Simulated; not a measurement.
An input for a plane-wave PAW code:

```yaml
crystal:
  lattice:
    - [3.571883215, 0.0, 0.0]
    - [0.0, 3.571883215, 0.0]
    - [0.0, 0.0, 4.6817183568]
  atoms:
    - { symbol: Th, position: [0.0, 0.0, 0.0] }
    - { symbol: Mg, position: [0.5, 0.5, 0.5] }
basis:
  ecutwfc: 420
  ecutrho_ratio: 4
kpoints:
  mp_grid: { grid: [6, 6, 4] }
hamiltonian:
  xc: pbesol
scf:
  occupations: { method: gaussian, width: 0.05 }
output:
  forces: true
  stress: true
  eigenvalues: true
```

The structure was built from a prototype; whether the compound forms in it isn't claimed.

Q: Predict the main results.

A: Pressure -3.8 GPa, gap on the mesh zero (metallic) (PBEsol, scalar-relativistic).

The output:

```
Pseudopotentials: kind: paw
Pseudopotential: Th, paw, valence charge 12, recommended cutoff 420 eV (normal), Th.paw
Pseudopotential: Mg, paw, valence charge 10, recommended cutoff 420 eV (normal), Mg.paw
Crystal: 2 atoms, lattice volume = 59.731 Å³
Basis set: ecut = 420 eV, 1171 PW (Γ), exchange–correlation on 48×48×64 points (8 copies of the dense FFT grid, shifted against one another)
Bands: 15, of which v1, the nominal top of the filled ones, is band 11 counted from 1 (10 counted from 0)
Symmetry: 16 space group operations
Space group: P4/mmm (ITA 123), of the structure as read, at distance tolerance 3.9e-5 Å
k-points: 30 of 144
Initial density: superposition of atomic densities (neutral atoms: chi_scale 0, normalization atom), corrected by the library's trained network
Initial wavefunctions: pseudopotential atomic-orbital guess
Functional: x = pbesol(κ = 0.804, μ = 0.12346), c = pbesol(β = 0.046)
```

SCF trace (energy estimate counted from the last row):
| iteration | ΔE (eV) | density residual (eV) |
| --- | --- | --- |
| 1 | -0.006 | 2.27e-2 |
| 2 | -1.6e-03 | 6.68e-3 |
| 3 | -4.0e-05 | 2.29e-4 |
| 4 | 3.9e-05 | 7.41e-6 |
| 5 | 0.000 | 8.77e-7 |
| 6 | 0.000 | 3.97e-8 |

```
SCF 1 converged in 6 iterations: F = -14967.844649 eV  dr2 = 3.97e-8
SCF converged after 6 iterations
Free energy (F): -14967.844649 eV
E sigma→0 (E₀):  -14967.842782 eV
Entropy (-TS):   -0.003734 eV (-1.867 meV/atom)
Fermi energy:    10.178831 eV
--- Forces (eV/Å), atoms counted from 1 ---
  atom   1  Th     0.00000000     0.00000000     0.00000000
  atom   2  Mg     0.00000000     0.00000000     0.00000000
--- Stress (GPa, compression-positive) ---
       -4.357408       0.000000       0.000000
        0.000000      -4.357408       0.000000
        0.000000       0.000000      -2.621310
  P = ⅓ Tr σ = -3.7787 GPa (-37.787 kbar)
```

Scalar-relativistic only: spin–orbit splittings of the heavy atoms' levels are missing. The k-mesh is coarse, so small energy differences aren't converged.

Run times: of two timed runs behind this (PBEsol single point; inputs of 2 atoms), the shorter needed 1.1 s of wall time and the longer 5.3 s, on 4 threads (processor not recorded). The program was a development build.
